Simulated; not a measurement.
Input and command of a calculation (plane waves; scalar-relativistic PAW potentials unless the input names others):

```yaml
crystal:
  lattice:
    - [3.4282636116, 0.0, 0.0]
    - [-1.7141318058, 2.9689633785, 0.0]
    - [0.0, 0.0, 4.5151110581]
  atoms:
    - { symbol: Be, position: [0.0, 0.0, 0.0] }
    - { symbol: Si, position: [0.3333333333, 0.6666666667, 0.432] }
    - { symbol: Si, position: [0.6666666667, 0.3333333333, 0.568] }
basis:
  ecutwfc: 420
kpoints:
  mp_grid: { grid: [15, 15, 10] }
hamiltonian:
  xc: pbe
  hubbard: { sites: [{ species: Be, l: p, u_eff: -5.0 }] }
scf:
  occupations: { method: gaussian, width: 0.1 }
  max_iter: 60
output:
  forces: true
  eigenvalues: true
  stress: true
```

```bash
dft run input.yaml --threads 1 --pin off --max-ram 1331MiB --backend cpu --events-out ev --progress --plain --runs-dir out
```

Abridged log:
```
Basis set: ecut = 420 eV, 903 PW (Γ), exchange–correlation on 48×48×64 points (8 copies of the dense FFT grid, shifted against one another)
Bands: 9, of which v1, the nominal top of the filled ones, is band 5 counted from 1 (4 counted from 0)
Symmetry: 12 space group operations
k-points: 238 of 2250
SCF iter   1: F=—  HF=-1364.893546 eV  |F-HF|=—  |Δ(HF+E_count)|=         —  Δρ=4.52e-2  dr2=7.00e-1  ethr=3.10e-3  ⟨swp⟩=6.1  Hψ=17789  notcnv=0
SCF iter   2: F=—  HF=-1363.826829 eV  |F-HF|=—  |Δ(HF+E_count)|=    1.07e0  Δρ=2.68e-2  dr2=3.38e-1  ethr=3.10e-3  ⟨swp⟩=1.1  Hψ=4060  notcnv=0  defer=2
SCF iter   3: F=—  HF=-1363.569752 eV  |F-HF|=—  |Δ(HF+E_count)|=   2.57e-1  Δρ=9.65e-3  dr2=1.56e-1  ethr=3.10e-3  ⟨swp⟩=2.6  Hψ=4276  notcnv=0  defer=3
SCF iter   4: F=—  HF=-1363.518235 eV  |F-HF|=—  |Δ(HF+E_count)|=   5.15e-2  Δρ=1.72e-3  dr2=8.82e-4  ethr=1.56e-3  ⟨swp⟩=2.1  Hψ=4869  notcnv=0  defer=21
SCF iter   5: F=—  HF=-1363.518294 eV  |F-HF|=—  |Δ(HF+E_count)|=   5.95e-5  Δρ=2.62e-4  dr2=2.04e-5  ethr=8.82e-6  ⟨swp⟩=2.5  Hψ=3214  notcnv=0  defer=21
SCF iter   6: F=—  HF=-1363.518298 eV  |F-HF|=—  |Δ(HF+E_count)|=   4.38e-6  Δρ=2.64e-5  dr2=2.07e-7  ethr=2.04e-7  ⟨swp⟩=2.1  Hψ=3225  notcnv=0  defer=21
SCF iter   7: F=-1363.518298 eV  HF=-1363.518298 eV  |F-HF|=2.08e-9  |Δ(HF+E_count)|=   8.57e-8  Δρ=2.85e-6  dr2=2.27e-9  ethr=1.00e-9  ⟨swp⟩=5.6  Hψ=11153  notcnv=0
SCF 1 converged in 7 iterations: F = -1363.518298 eV  dr2 = 2.27e-9
SCF converged after 7 iterations
Free energy (F): -1363.518298 eV
Harris-Foulkes:  -1363.518298 eV  (|F-HF|=2.08e-9)
Internal energy: -1363.513787 eV  (E = F + TS)
E sigma→0 (E₀):  -1363.516043 eV
Entropy (-TS):   -0.004511 eV (-1.504 meV/atom)
Fermi energy:    7.074981 eV
--- Forces (eV/Å), atoms counted from 1 ---
  atom   1  Be     0.00000000     0.00000000     0.00000000
  atom   2  Si     0.00000000     0.00000000    -4.54032291
  atom   3  Si     0.00000000     0.00000000     4.54032291
--- Stress (GPa, compression-positive) ---
       30.648208       0.000000       0.000000
        0.000000      30.648208       0.000000
        0.000000       0.000000      -4.113029
  P = ⅓ Tr σ = 19.0611 GPa (190.611 kbar)
Occupation matrices written to <dir>
```

Find the fault.

The fault is an enormous or negative U (hamiltonian.hubbard: not typed → {"sites": [{"species": "Be", "l": "p", "u_eff": -5.0}]}, the first being the value of the sound run). Setting it back cures it. The run converged all the same, with an energy at zero smearing 910 meV/atom below the reference's (the Hamiltonian itself differs), pressure 19.06 GPa, largest force 4.540 eV/Å, no gap on the mesh, so convergence alone doesn't show that an input is right. A reference run from the same start on usual settings converged with pressure 22.19 GPa, largest force 4.286 eV/Å, no gap on the mesh.

Cost: of two timed runs behind this (inputs of 3 atoms), the shorter took 18 s of wall time and the longer 31 s, on one thread (processor not recorded). Of these: PBE single point, 18 s. The program was a development build.
